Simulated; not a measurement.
An unnamed-code run. Input:

Unnamed-code input:
```yaml
crystal:
  lattice:
    - [7.1149013078, 0.0, 0.0]
    - [0.0, 7.1149013078, 0.0]
    - [0.0, 0.0, 3.7024954563]
  atoms:
    - { symbol: Hf, position: [0.0, 0.0, 0.0] }
    - { symbol: Hf, position: [0.5, 0.5, 0.0] }
    - { symbol: Hf, position: [0.1700712456, 0.6700712456, 0.5] }
    - { symbol: Hf, position: [0.8299287544, 0.3299287544, 0.5] }
    - { symbol: Hf, position: [0.3299287544, 0.1700712456, 0.5] }
    - { symbol: Hf, position: [0.6700712456, 0.8299287544, 0.5] }
    - { symbol: Ge, position: [0.630590697, 0.130590697, 0.0] }
    - { symbol: Ge, position: [0.369409303, 0.869409303, 0.0] }
    - { symbol: Ge, position: [0.869409303, 0.630590697, 0.0] }
    - { symbol: Ge, position: [0.130590697, 0.369409303, 0.0] }
kpoints:
  mp_grid: { grid: [6, 6, 11] }
hamiltonian:
  xc: r2scan
  pseudopotentials: { paw: { folder: ./paw }, kind: paw }
scf:
  occupations: { method: gaussian, width: 0.05 }
relax:
  f_tol: 0.01
  max_steps: 60
  cell: { stress_tol: 0.015 }
output: { eigenvalues: true }
```

Output (shortened):

```
Relaxation: its limit of steps is 60 (relax.max_steps)
Pseudopotentials: kind: paw
Pseudopotential: Hf, paw, valence charge 26
Pseudopotential: Ge, paw, valence charge 14
Functional definition: r2SCAN
Crystal: 10 atoms, lattice volume = 187.427 Å³
Basis set: ecut = 500 eV, 4769 PW (Γ), exchange–correlation on 216×216×120 points (64 copies of the dense FFT grid, shifted against one another)
Bands: 128, of which v1, the nominal top of the filled ones, is band 106 counted from 1 (105 counted from 0)
Symmetry: 16 space group operations
Space group: P4/mbm (ITA 127), of the structure as read, at distance tolerance 5.7e-5 Å
k-points: 60 of 396
PAW frozen core: Hf, regenerated for the run's functional
PAW frozen core: Ge, regenerated for the run's functional
Initial density: superposition of atomic densities (chi_scale 0.1, normalization cell, long waves kept (reshape's long-wave potential 0.01 eV rms))
Initial wavefunctions: pseudopotential atomic-orbital guess
Eigensolver: davidson
Functional: x = r2scan, c = r2scan; τ floored in thin density (d = 2e-4 eV/Å³)
all-band conjugate gradients solve this SCF's bands
SCF 1 converged in 13 iterations: F = -111621.974902 eV  dr2 = 6.34e-9
relax step   1: F+E_penalty+E_count = -111621.97490164 eV  Δ(F+E_penalty+E_count) = +0.000e0 eV  max|allowed force component| = 1.220e-2 eV/Å  Δτ_max = 0.0000 Å  P = +0.028 GPa  Ω = 187.427 Å³  (13 SCF iters, dr2 threshold 1.00e-7 eV, accepted)
density extrapolation: transplant  |δρ|_rms = 3.928e-2 e/Å³  SAD shift = 4.588e-2 e/Å³
Crystal: 10 atoms, lattice volume = 187.532 Å³
Initial density: handed on by an earlier stage of this run
Initial wavefunctions: those handed on with the density
SCF 2 converged in 8 iterations: F = -111621.974694 eV  dr2 = 2.86e-8
relax step   2: F+E_penalty+E_count = -111621.97469399 eV  Δ(F+E_penalty+E_count) = +2.077e-4 eV  max|allowed force component| = 2.293e-2 eV/Å  Δτ_max = 0.0059 Å  P = +0.003 GPa  Ω = 187.532 Å³  energy of the carried Pulay correction = -1.407e-5 eV  (8 SCF …
density extrapolation: transplant  |δρ|_rms = 3.930e-2 e/Å³  SAD shift = 2.801e-2 e/Å³
Crystal: 10 atoms, lattice volume = 187.495 Å³
SCF 3 converged in 12 iterations: F = -111621.975027 eV  dr2 = 3.29e-12
relax step   3: F+E_penalty+E_count = -111621.97502715 eV  Δ(F+E_penalty+E_count) = -1.255e-4 eV  max|allowed force component| = 1.319e-3 eV/Å  Δτ_max = 0.0023 Å  P = -0.002 GPa  Ω = 187.495 Å³  energy of the carried Pulay correction = -9.027e-6 eV  (12 SCF iters, accepted)
Crystal: 10 atoms, lattice volume = 187.495 Å³
Initial wavefunctions: pseudopotential atomic-orbital guess (no wavefunctions were taken with the density)
SCF 4 converged in 5 iterations: F = -111621.975036 eV  dr2 = 9.37e-13
relax step   4: F+E_penalty+E_count = -111621.97503554 eV  Δ(F+E_penalty+E_count) = -8.388e-6 eV  max|allowed force component| = 1.319e-3 eV/Å  Δτ_max = 0.0000 Å  P = -0.002 GPa  Ω = 187.495 Å³  stress off target by 2.72e-3 GPa  SCF on the basis re-selected …
SCF converged after 5 iterations
Stability not checked: this state was not tested for a lower state beside it, because too few of the mixer's solves of this state at the end of the SCF gave a …
Free energy (F): -111621.975036 eV
Harris-Foulkes:  -111621.975036 eV  (|F-HF|=4.37e-11)
Internal energy: -111621.965460 eV  (E = F + TS)
E sigma→0 (E₀):  -111621.970248 eV
Entropy (-TS):   -0.009576 eV (-0.958 meV/atom)
Fermi energy:    17.322895 eV
--- Per-component energies (eV) ---
  E_band       = -373.841873
  E_kinetic    = 2824.403256
  E_local      = -44658.738038  (includes V_loc(G=0)·N_el)
  E_nonlocal   = 1208.833579
  E_hartree    = 21850.690548
  E_xc         = -1778.371352
  E_vxc        = -1962.417572  (∫ρ·V_xc dr)
  E_paw        = -54426.252847  (= ΣΔE_a)
  E_vpaw       = -1586.042398  (= ΣTr[D̂ρ^β])
  E_aug_tail   = 0.000487  (compensation charges beyond the density's cutoff)
  E_vtau       = 98.737704  (kinetic-family band-sum trace: ∫τ·v_τ [+ j·A + Jᵃ·Aᵃ] dr)
  E_ewald      = -36640.117375
  E_core_change = -2.413718  (= ΣΔE_core)
  E_smearing   = -0.009576  (= −TS)
  E_closure    = 0.000000  (closes the sum)
  Σ components = -111621.975036   (vs F -111621.975036, Δ=0.00e0)
--- Forces (eV/Å), atoms counted from 1 ---
  atom   1  Hf     0.00000000     0.00000000     0.00000000
  atom   2  Hf     0.00000000     0.00000000     0.00000000
  atom   3  Hf     0.00024436     0.00024436     0.00000000
  atom   4  Hf    -0.00024436    -0.00024436     0.00000000
  atom   5  Hf    -0.00024436     0.00024436     0.00000000
  atom   6  Hf     0.00024436    -0.00024436     0.00000000
  atom   7  Ge     0.00131919     0.00131919     0.00000000
  atom   8  Ge    -0.00131919    -0.00131919     0.00000000
  atom   9  Ge    -0.00131919     0.00131919     0.00000000
  atom  10  Ge     0.00131919    -0.00131919     0.00000000
  max |Σ_I F_I| component: 2.23e-17 eV/Å
--- Stress (GPa, compression-positive) ---
       -0.002716       0.000000       0.000000
        0.000000      -0.002716       0.000000
        0.000000       0.000000       0.000598
  P = ⅓ Tr σ = -0.0016 GPa (-0.016 kbar)
  The stress holds the Pulay correction. Without it, at fixed plane waves, as pw.x and ABINIT print it: P = -0.0230 GPa
  The stress includes an estimate of the error left by incomplete SCF convergence (largest component 0.0000 GPa).
--- Band table (eV; the first three rows and the last of 60) ---
  k-point 0: bands = ["-46.3493", "-46.3428", "-46.3410", "-46.3410", "-46.0373", "-46.0354", "-14.4931", "-14.4541", "-14.4541", "-14.4023", "-14.3965", "-14.3550", "-14.3492", "-14.3492", "-14.3135", "-14.3135", "-14.2860", "-14.2064", "-14.0755", …
  k-point 1: bands = ["-46.3490", "-46.3426", "-46.3408", "-46.3408", "-46.0371", "-46.0353", "-14.4911", "-14.4465", "-14.4465", "-14.4119", "-14.3944", "-14.3702", "-14.3702", "-14.3633", "-14.3071", "-14.3071", "-14.2980", "-14.2055", "-14.0657", …
  k-point 2: bands = ["-46.3480", "-46.3421", "-46.3402", "-46.3402", "-46.0366", "-46.0352", "-14.4857", "-14.4359", "-14.4359", "-14.4311", "-14.4036", "-14.4036", "-14.3954", "-14.3855", "-14.3288", "-14.2966", "-14.2966", "-14.2033", "-14.0438", …
  k-point 59: bands = ["-46.3425", "-46.3425", "-46.3384", "-46.3384", "-46.0349", "-46.0349", "-14.5582", "-14.5582", "-14.4543", "-14.4543", "-14.4304", "-14.4304", "-14.3775", "-14.3775", "-14.2761", "-14.2761", "-14.2433", "-14.2433", "-14.0799", …
  band table: 128 of 128 bands, residual norms ≤ 1.0e-3 eV
--- Relaxed structure (3 steps of the walk, 2 accepted, 1 SCFs on fresh bases) ---
  F+E_penalty+E_count = -111621.97503554 eV   max|allowed force component| = 1.319e-3 eV/Å   (the final SCF, on the basis selected at the relaxed cell)
to start a new deck from the relaxed geometry:
  cell:  # Å, volume = 187.4947 Å³
    - [7.1136205378991155, 0.0, 0.0]
    - [0.0, 7.1136205378991155, 0.0]
    - [0.0, 0.0, 3.70516484983715]
  atoms:
    - { symbol: Hf, position: [0.0, 0.0, 0.0] }
    - { symbol: Hf, position: [0.5, 0.5, 0.0] }
    - { symbol: Hf, position: [0.16984696440117691, 0.6698469644011769, 0.5] }
    - { symbol: Hf, position: [0.8301530355988233, 0.3301530355988231, 0.5] }
    - { symbol: Hf, position: [0.3301530355988231, 0.16984696440117691, 0.5] }
    - { symbol: Hf, position: [0.6698469644011769, 0.8301530355988233, 0.5] }
    - { symbol: Ge, position: [0.6306991553873385, 0.1306991553873385, 0.0] }
    - { symbol: Ge, position: [0.36930084461266155, 0.8693008446126614, 0.0] }
    - { symbol: Ge, position: [0.8693008446126614, 0.6306991553873385, 0.0] }
    - { symbol: Ge, position: [0.1306991553873385, 0.36930084461266155, 0.0] }
```

Cost: around 12 core-minutes (rough) on shared cores.

The first step of the workflow began from a Materials Project structure, measured or hypothetical; the Crystallography Open Database copy checked does not list it. Whether it is the stable phase at ambient conditions was not checked. The r²SCAN relaxation kept the symmetry of its start; its stability against distortions is not shown here. The run is not spin-polarised. Spin–orbit coupling is left out wherever it is not named.

Potentials: the earlier of the program's two PAW sets. The files were generated under PBE; for other functionals the program regenerates the frozen cores, and for LDA and PBEsol the local potential too.

The unnamed code is a plane-wave DFT program.
